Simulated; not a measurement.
A run. Input:

Input:
```yaml
crystal:
  lattice:
    - [3.9947550272, 2.2058646695, 0.0]
    - [-3.9947550272, 2.2058646695, 0.0]
    - [-0.1080203753, 0.0, 5.2931236584]
  atoms:
    - { symbol: Te, position: [0.2433990683, 0.2433990683, 0.5] }
    - { symbol: Se, position: [0.7683659854, 0.9882349463, 0.8409002855] }
    - { symbol: Se, position: [0.9882349463, 0.7683659854, 0.1590997145] }
kpoints:
  mp_grid: { grid: [7, 7, 5] }
  band_path:
    path:
      - [[0.0, 0.0, 0.0], [0.3262602578, 0.3262602578, 0.0]]  # Γ-C
      - [[-0.3262602578, 0.6737397422, 0.0], [-0.5, 0.5, 0.0], [0.0, 0.0, 0.0], [-0.5, 0.5, 0.5], [-0.3239121437, 0.6760878563, 0.5]]  # C_2-Y_2-Γ-M_2-D
      - [[0.3239121437, 0.3239121437, 0.5], [0.0, 0.0, 0.5], [0.0, 0.0, 0.0]]  # D_2-A-Γ
      - [[0.0, 0.5, 0.5], [0.0, 0.0, 0.0], [0.0, 0.5, 0.0]]  # L_2-Γ-V_2
      - [VBM, CBM]
    npoints: 12
hamiltonian:
  xc: r2scan
  pseudopotentials: { kind: paw }
scf:
  n_extra_bands: 8
  convergence: { dr2_threshold: 0.0000000001 }
  occupations: { method: fixed }
checkpoint: { write: static.run }
output:
  forces: true
  stress: true
  eigenvalues: true
  cutoff_correction: 700 eV
  dos:
    e_range: [-15.0, 12.0]
    de: 0.05
    nscf_kmesh: { grid: [11, 11, 8] }
    projected: { site_lists: { cell: [Se, Te] } }
```

Output (shortened):

```
Pseudopotential: Te, paw, valence charge 16
Pseudopotential: Se, paw, valence charge 16
Functional definition: r2SCAN
Crystal: 3 atoms, lattice volume = 93.285 Å³
Basis set: ecut = 500 eV, 2365 PW (Γ), exchange–correlation on 144×144×160 points (64 copies of the dense FFT grid, shifted against one another)
Bands: 32, of which v1, the nominal top of the filled ones, is band 24 counted from 1 (23 counted from 0)
Symmetry: 2 space group operations
Space group: C2 (ITA 5), of the structure as read, at distance tolerance 4.5e-5 Å
k-points: 72 of 245 (time reversal used)
SCF iter   1: F=—  HF=-17951.099152 eV  |F-HF|=—  |Δ(HF+E_count)|=         —  Δρ=3.06e-3  dr2=8.45e-3  dr2_τ=6.81e-3  ethr=1.77e-3  ⟨swp⟩=5.0  Hψ=8303  notcnv=0  defer=411
preconditioner: auto → Resta (q_TF=auto, 2.442 Å⁻¹)
SCF iter   2: F=—  HF=-17951.107343 eV  |F-HF|=—  |Δ(HF+E_count)|=   8.19e-3  Δρ=1.75e-3  dr2=1.77e-3  dr2_τ=5.60e-5  ethr=1.76e-5  ⟨swp⟩=2.8  Hψ=4844  notcnv=0  defer=432
SCF iter   3: F=—  HF=-17951.108056 eV  |F-HF|=—  |Δ(HF+E_count)|=   7.13e-4  Δρ=7.48e-4  dr2=3.26e-4  dr2_τ=9.07e-6  ethr=3.68e-6  ⟨swp⟩=2.0  Hψ=2670  notcnv=0  defer=432
SCF iter   4: F=—  HF=-17951.108284 eV  |F-HF|=—  |Δ(HF+E_count)|=   2.28e-4  Δρ=1.14e-4  dr2=1.15e-5  dr2_τ=3.88e-7  ethr=6.80e-7  ⟨swp⟩=2.0  Hψ=2887  notcnv=0  defer=432
SCF iter   5: F=—  HF=-17951.108295 eV  |F-HF|=—  |Δ(HF+E_count)|=   1.09e-5  Δρ=2.50e-5  dr2=6.26e-7  dr2_τ=1.72e-8  ethr=2.40e-8  ⟨swp⟩=2.8  Hψ=3788  notcnv=0  defer=282
SCF iter   6: F=—  HF=-17951.108298 eV  |F-HF|=—  |Δ(HF+E_count)|=   2.80e-6  Δρ=4.86e-6  dr2=2.18e-8  dr2_τ=1.34e-9  ethr=1.30e-9  ⟨swp⟩=2.0  Hψ=2744  notcnv=0  defer=212
SCF iter   7: F=—  HF=-17951.108298 eV  |F-HF|=—  |Δ(HF+E_count)|=   8.80e-9  Δρ=1.41e-6  dr2=2.06e-9  dr2_τ=7.25e-11  ethr=4.54e-11  ⟨swp⟩=2.0  Hψ=3103  notcnv=0  defer=212
SCF iter   8: F=—  HF=-17951.108298 eV  |F-HF|=—  |Δ(HF+E_count)|=   1.01e-9  Δρ=4.19e-7  dr2=1.74e-10  dr2_τ=7.04e-12  ethr=4.30e-12  ⟨swp⟩=2.0  Hψ=3113  notcnv=0  defer=212
SCF iter   9: F=-17951.108298 eV  HF=-17951.108298 eV  |F-HF|=7.28e-12  |Δ(HF+E_count)|=  3.27e-11  Δρ=9.41e-8  dr2=1.13e-11  dr2_τ=3.12e-13  ethr=1.00e-12  ⟨swp⟩=12.2  Hψ=13634  notcnv=0
SCF 1 converged in 9 iterations: F = -17951.108298 eV  dr2 = 1.13e-11
NSCF: frozen V_eff on 68 k-points
NSCF: frozen V_eff on 68 k-points
NSCF: frozen V_eff on 68 k-points
NSCF: frozen V_eff on 68 k-points
NSCF: frozen V_eff on 7 k-points
NSCF: frozen V_eff on 38 k-points
NSCF: frozen V_eff on 40 k-points
NSCF: frozen V_eff on 34 k-points
NSCF: frozen V_eff on 26 k-points
NSCF: frozen V_eff on 14 k-points
NSCF: frozen V_eff on 35 k-points
NSCF: frozen V_eff on 21 k-points
NSCF: frozen V_eff on 25 k-points
NSCF: frozen V_eff on 12 k-points
NSCF: frozen V_eff on 14 k-points
NSCF: frozen V_eff on 7 k-points
NSCF: frozen V_eff on 19 k-points
NSCF: frozen V_eff on 12 k-points
NSCF: frozen V_eff on 2 k-points
NSCF: frozen V_eff on 125 k-points
NSCF: frozen V_eff on 270 k-points
SCF converged after 9 iterations
Free energy (F): -17951.108298 eV
Harris-Foulkes:  -17951.108298 eV  (|F-HF|=7.28e-12)
Internal energy: -17951.108298 eV  (E = F + TS)
E sigma→0 (E₀):  -17951.108298 eV
Estimated correction to a cutoff of 700 eV: -0.001267 eV
Fermi energy:    6.492941 eV
--- Per-component energies (eV) ---
  E_band       = -1151.200075
  E_kinetic    = 413.760165
  E_local      = -6648.166244  (includes V_loc(G=0)·N_el)
  E_nonlocal   = -1498.887627
  E_hartree    = 3432.532896
  E_xc         = -309.538546
  E_vxc        = -320.495739  (∫ρ·V_xc dr)
  E_paw        = -8537.526714  (= ΣΔE_a)
  E_vpaw       = 20.139562  (= ΣTr[D̂ρ^β])
  E_aug_tail   = -0.000453  (compensation charges beyond the density's cutoff)
  E_vtau       = 17.384348  (kinetic-family band-sum trace: ∫τ·v_τ [+ j·A + Jᵃ·Aᵃ] dr)
  E_ewald      = -4800.037091
  E_core_change = -3.244685  (= ΣΔE_core)
  E_smearing   =  0.000000  (= −TS)
  E_closure    = 0.000000  (closes the sum)
  Σ components = -17951.108298   (vs F -17951.108298, Δ=0.00e0)
  [band-id]    e_kinetic+e_local+e_nonlocal+2·e_hartree+e_vxc+e_vpaw+e_augmentation_tail+e_vtau = -1151.200196   (vs E_band -1151.200075, Δ=-1.21e-4)
--- Forces (eV/Å), atoms counted from 1 ---
  atom   1  Te     0.00000000    -0.00020371     0.00000000
  atom   2  Se     0.00024786     0.00010128     0.00043643
  atom   3  Se    -0.00024786     0.00010128    -0.00043643
  max |Σ_I F_I| component: 1.15e-6 eV/Å
--- Stress (GPa, compression-positive) ---
       -0.001395       0.000000       0.000024
        0.000000       0.002365       0.000000
        0.000023       0.000000       0.000706
  P = ⅓ Tr σ = 0.0006 GPa (0.006 kbar)
--- Band table (eV; the first three rows and the last of 72) ---
  k-point 0: bands = ["-42.4394", "-42.4039", "-42.3988", "-42.3784", "-42.2441", "-42.2390", "-42.1816", "-42.1797", "-42.1513", "-42.1409", "-31.5233", "-31.5112", "-31.2867", "-31.2449", "-31.1856", "-8.9704", "-5.5062", "-4.1103", "2.7613", "2.9786", …
  k-point 1: bands = ["-42.4394", "-42.4039", "-42.3988", "-42.3784", "-42.2440", "-42.2390", "-42.1816", "-42.1798", "-42.1513", "-42.1409", "-31.5233", "-31.5111", "-31.2867", "-31.2449", "-31.1856", "-8.8232", "-6.1959", "-3.4296", "2.4214", "3.0790", …
  k-point 2: bands = ["-42.4394", "-42.4039", "-42.3987", "-42.3784", "-42.2440", "-42.2390", "-42.1816", "-42.1798", "-42.1513", "-42.1409", "-31.5233", "-31.5111", "-31.2867", "-31.2449", "-31.1856", "-8.4698", "-7.0443", "-2.6781", "1.9910", "3.2466", …
  k-point 71: bands = ["-42.4392", "-42.4038", "-42.3988", "-42.3785", "-42.2441", "-42.2390", "-42.1818", "-42.1796", "-42.1520", "-42.1403", "-31.5232", "-31.5112", "-31.2865", "-31.2445", "-31.1857", "-8.4335", "-6.2174", "-3.8065", "1.4808", "1.9346", …
```

Cost: roughly 2.3 core-minutes on shared cores.

The workflow started from a Materials Project entry (that database holds measured and hypothetical structures alike); the Crystallography Open Database copy checked does not list it. Its standing as an ambient phase is unchecked. Symmetry was held in the r²SCAN relaxation; whether a distortion lowers the energy is not shown. A crystal of weakly bound chains computed without a dispersion correction: the cell and the soft elastic constants depend strongly on that. Scalar-relativistic: spin–orbit coupling is off unless named, which matters more the heavier the elements.

Potentials: the later of the program's two PAW sets.

The program is a plane-wave DFT code.
